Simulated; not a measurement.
Vacancy hop by nudged elastic band: KZnAs

The command:

```bash
dft run input.yaml --threads 4 --pin off --max-ram 8192MiB --backend cpu --events-out ev --progress --plain --runs-dir out
```

input.yaml:

```yaml
crystal:
  lattice:
    - [8.465738, 5.8e-07, 0.0]
    - [-4.2328695, 7.33154971, 0.0]
    - [0.0, 0.0, 10.240942]
  atoms:
    - { symbol: K, position: [0.00155727, 0.00192724, -0.00233396] }
    - { symbol: K, position: [-0.00212993, -0.00221908, 0.49903534] }
    - { symbol: Zn, position: [0.1678249, 0.33115762, 0.75027142] }
    - { symbol: Zn, position: [0.33324155, 0.16535954, 0.24933079] }
    - { symbol: As, position: [0.16952247, 0.33236092, 0.2517335] }
    - { symbol: As, position: [0.33665596, 0.16915518, 0.75104608] }
    - { symbol: K, position: [-0.00643965, 0.49795256, -0.00043256] }
    - { symbol: K, position: [0.00209483, 0.50362833, 0.50182782] }
    - { symbol: Zn, position: [0.17050814, 0.83152544, 0.75024286] }
    - { symbol: Zn, position: [0.33537947, 0.66912721, 0.24932063] }
    - { symbol: As, position: [0.16557121, 0.82928515, 0.24725317] }
    - { symbol: As, position: [0.33483236, 0.66309141, 0.7485275] }
    - { symbol: K, position: [0.50233143, -0.00187877, -0.00305456] }
    - { symbol: K, position: [0.50055215, -0.00061602, 0.49748195] }
    - { symbol: Zn, position: [0.66787793, 0.33379999, 0.74710104] }
    - { symbol: As, position: [0.66774139, 0.33301284, 0.24979165] }
    - { symbol: As, position: [0.83892966, 0.16602896, 0.7502698] }
    - { symbol: K, position: [0.50280732, 0.50272371, -0.00273895] }
    - { symbol: K, position: [0.49625305, 0.49909231, 0.50133026] }
    - { symbol: Zn, position: [0.67428502, 0.83553842, 0.75432341] }
    - { symbol: Zn, position: [0.82850735, 0.66251225, 0.24848344] }
    - { symbol: As, position: [0.66940057, 0.834045, 0.25083436] }
    - { symbol: As, position: [0.83064205, 0.66682353, 0.75072715] }
kpoints:
  mp_grid: { grid: [2, 2, 2] }
magnetization:
  spin_polarized: false
scf:
  occupations: { method: gaussian, width: 0.1 }
hamiltonian:
  pseudopotentials: { kind: paw }
  xc: pbe
basis:
  ecutwfc: 420
neb:
  images: 5
  relax_end_points: true
  climbing: true
  f_tol: 0.1
  max_iterations: 40
  order_check: false
  final_atoms:
    - { symbol: K, position: [0.00155727, 0.00192724, -0.00233396] }
    - { symbol: K, position: [-0.00212993, -0.00221908, 0.49903534] }
    - { symbol: Zn, position: [0.1678249, 0.33115762, 0.75027142] }
    - { symbol: Zn, position: [0.83432338, 0.16870539, 0.25206409] }
    - { symbol: As, position: [0.16952247, 0.33236092, 0.2517335] }
    - { symbol: As, position: [0.33665596, 0.16915518, 0.75104608] }
    - { symbol: K, position: [-0.00643965, 0.49795256, -0.00043256] }
    - { symbol: K, position: [0.00209483, 0.50362833, 0.50182782] }
    - { symbol: Zn, position: [0.17050814, 0.83152544, 0.75024286] }
    - { symbol: Zn, position: [0.33537947, 0.66912721, 0.24932063] }
    - { symbol: As, position: [0.16557121, 0.82928515, 0.24725317] }
    - { symbol: As, position: [0.33483236, 0.66309141, 0.7485275] }
    - { symbol: K, position: [0.50233143, -0.00187877, -0.00305456] }
    - { symbol: K, position: [0.50055215, -0.00061602, 0.49748195] }
    - { symbol: Zn, position: [0.66787793, 0.33379999, 0.74710104] }
    - { symbol: As, position: [0.66774139, 0.33301284, 0.24979165] }
    - { symbol: As, position: [0.83892966, 0.16602896, 0.7502698] }
    - { symbol: K, position: [0.50280732, 0.50272371, -0.00273895] }
    - { symbol: K, position: [0.49625305, 0.49909231, 0.50133026] }
    - { symbol: Zn, position: [0.67428502, 0.83553842, 0.75432341] }
    - { symbol: Zn, position: [0.82850735, 0.66251225, 0.24848344] }
    - { symbol: As, position: [0.66940057, 0.834045, 0.25083436] }
    - { symbol: As, position: [0.83064205, 0.66682353, 0.75072715] }
```

Origin of the cell: a database entry, scaled a little.

The cell is 2×2×1 cells of KZnAs with one Zn taken out; atom 4 (Zn) hops into the empty site, 4.23 Å away before the end points are relaxed. All atoms were shaken by about 0.02 Å first.

Output (shortened):

```
SCF iter   1: F=—  HF=-74393.786024 eV  Δρ=2.45e-3  dr2=1.60e-1  defer=66
SCF iter   2: F=—  HF=-74394.098978 eV  Δρ=8.12e-3  dr2=3.78e0  defer=153
SCF iter   3: F=—  HF=-74393.755674 eV  Δρ=1.88e-3  dr2=1.05e-1  defer=145
[… 7 lines left out …]
SCF iter  11: F=—  HF=-74393.733620 eV  Δρ=7.84e-6  dr2=2.58e-6  defer=93
SCF iter  12: F=—  HF=-74393.733620 eV  Δρ=3.51e-6  dr2=3.74e-7  defer=93
SCF iter  13: F=-74393.733620 eV  HF=-74393.733620 eV  Δρ=2.04e-6  dr2=6.81e-8
NEB iter   1: max|band force component| = 1.668e2 eV/Å  barrier→ = 42.5573 eV  barrier← = 42.5571 eV  Δτ_max = 0.1994 Å  (97 SCF iters)
NEB iter   2: max|band force component| = 3.966e1 eV/Å  barrier→ = 10.8791 eV  barrier← = 10.8789 eV  Δτ_max = 0.1990 Å  (60 SCF iters)
NEB iter   3: max|band force component| = 2.489e1 eV/Å  barrier→ = 7.0336 eV  barrier← = 7.0335 eV  Δτ_max = 0.1525 Å  (58 SCF iters)
NEB iter   4: max|band force component| = 1.054e1 eV/Å  barrier→ = 3.6132 eV  barrier← = 3.6130 eV  Δτ_max = 0.1849 Å  (61 SCF iters)
NEB iter   5: max|band force component| = 5.256e0 eV/Å  barrier→ = 2.4856 eV  barrier← = 2.4855 eV  Δτ_max = 0.1958 Å  (55 SCF iters)
NEB iter   6: max|band force component| = 2.382e0 eV/Å  barrier→ = 1.9208 eV  barrier← = 1.9206 eV  Δτ_max = 0.1987 Å  (56 SCF iters)
NEB iter   7: max|band force component| = 1.003e0 eV/Å  barrier→ = 1.4713 eV  barrier← = 1.4711 eV  Δτ_max = 0.2000 Å  (55 SCF iters)
NEB iter   8: max|band force component| = 1.096e0 eV/Å  barrier→ = 1.0600 eV  barrier← = 1.0598 eV  Δτ_max = 0.2000 Å  (54 SCF iters)
NEB iter   9: max|band force component| = 9.790e-1 eV/Å  barrier→ = 0.7631 eV  barrier← = 0.7630 eV  Δτ_max = 0.2000 Å  (51 SCF iters)
NEB iter  10: max|band force component| = 1.116e0 eV/Å  barrier→ = 0.7807 eV  barrier← = 0.7805 eV  Δτ_max = 0.1010 Å  (50 SCF iters)
NEB iter  11: max|band force component| = 3.582e-1 eV/Å  barrier→ = 0.6983 eV  barrier← = 0.6982 eV  CI = image 3  Δτ_max = 0.2000 Å  (46 SCF iters)
NEB iter  12: max|band force component| = 6.034e-1 eV/Å  barrier→ = 0.7012 eV  barrier← = 0.7010 eV  CI = image 3  Δτ_max = 0.1999 Å  (45 SCF iters)
NEB iter  13: max|band force component| = 3.958e-1 eV/Å  barrier→ = 0.7262 eV  barrier← = 0.7260 eV  CI = image 3  Δτ_max = 0.1531 Å  (48 SCF iters)
NEB iter  14: max|band force component| = 1.542e-1 eV/Å  barrier→ = 0.7270 eV  barrier← = 0.7268 eV  CI = image 3  Δτ_max = 0.0976 Å  (47 SCF iters)
NEB iter  15: max|band force component| = 1.616e-1 eV/Å  barrier→ = 0.7221 eV  barrier← = 0.7219 eV  CI = image 3  Δτ_max = 0.0490 Å  (43 SCF iters)
NEB iter  16: max|band force component| = 4.203e-2 eV/Å  barrier→ = 0.7212 eV  barrier← = 0.7210 eV  CI = image 3  Δτ_max = 0.0000 Å  (36 SCF iters)
--- NEB band (7 images, 16 band iterations, 862 SCF iterations, 68 more in tests of the images' electronic states and relaxations of end points) ---
  forward barrier  = 0.721187 eV
  backward barrier = 0.721018 eV
  lagrangian_above_aufbau_ev (what the smearing adds, to first order; not taken off the barriers): saddle image -0.000024 eV, end points -0.049194 and -0.049204 eV
  climbing image's point = of an order that was not read
  energies are F+E_penalty+E_count in eV, relative to image 0
  image     s (Å)  Δ vs image 0  max|band force component| (eV/Å)
      0    0.0000      0.000000                                 —
      1    1.8479      0.431388                          4.203e-2
      2    3.6965      0.211357                          6.225e-3
  *   3    5.5455      0.721187                          2.138e-2
      4    6.5196      0.580683                          9.368e-3
      5    7.4937      0.646987                          8.850e-3
      6    8.4677      0.000170                                 —
```

The converged band:

```
image  path over all atoms (Å)  ΔF (eV)  Zn x     y  z (Å)
    0                     0.00    0.000  2.13  1.25   2.56
    1                     1.85    0.431  1.57  0.58   2.55
    2                     3.70    0.211  2.63  0.61   2.56
    3                     5.55    0.721  4.35  0.63   2.56
    4                     6.52    0.581  5.13  0.97   2.56
    5                     7.49    0.647  5.78  1.16   2.56
    6                     8.47    0.000  6.36  1.25   2.56
```

Highest image (3), forces in eV/Å:

```xyz
23
Lattice="8.466 0.000 0.000 -4.233 7.332 0.000 0.000 0.000 10.241" Properties=species:S:1:pos:R:3:forces:R:3 pbc="T T T" image=3
K     0.126    0.150    0.183   -0.005   -0.001   -0.004
K     0.126    0.150    4.931   -0.005   -0.001    0.004
Zn   -0.033    2.423    7.677    0.001    0.002    0.000
Zn    4.352    0.634    2.557    0.017    0.002    0.000
As    0.831    2.458    2.557    0.012   -0.004    0.000
As    2.076    1.204    7.677    0.001   -0.002    0.000
K    -2.112    3.490    0.169   -0.005    0.003   -0.001
K    -2.112    3.490    4.944   -0.005    0.003    0.001
Zn   -2.181    6.064    7.677   -0.001    0.006    0.000
Zn    0.246    4.764    2.557    0.011    0.003    0.000
As   -1.906    6.003    2.557   -0.006   -0.020    0.000
As   -0.039    4.859    7.677    0.003   -0.003    0.000
K     4.130   -0.126   -0.303    0.002   -0.002    0.002
K     4.130   -0.126    5.416    0.002   -0.002   -0.002
Zn    4.205    2.444    7.677   -0.002   -0.002    0.000
As    3.344    2.770    2.556   -0.010    0.009    0.000
As    6.326    1.225    7.677    0.002    0.000    0.000
K     2.090    3.796   -0.195    0.000   -0.002   -0.001
K     2.089    3.795    5.308    0.000   -0.002    0.001
Zn    2.130    6.129    7.677    0.000   -0.003    0.000
Zn    4.259    5.065    2.557   -0.011    0.019    0.000
As    2.025    6.496    2.557   -0.001   -0.005    0.000
As    4.213    4.876    7.676   -0.001    0.001    0.000
```

Barrier of this path: 0.72 eV forwards, 0.72 eV backwards, after 16 band iterations.

Caveats: the k mesh is coarse if the cell is a metal; a small cell with a neutral vacancy and no spin, whose shape can make like sites unlike; the cell is held at a rescaled volume, and strain moves barriers; the hop was drawn among near neighbours and need not be the easiest path; few images and a loose tolerance, and neither the top nor the ends were tested for their order; the path has more than one hump.

It ran for 1700 s of wall time on 4 CPU thread(s) of a shared host, from the program's own first density.
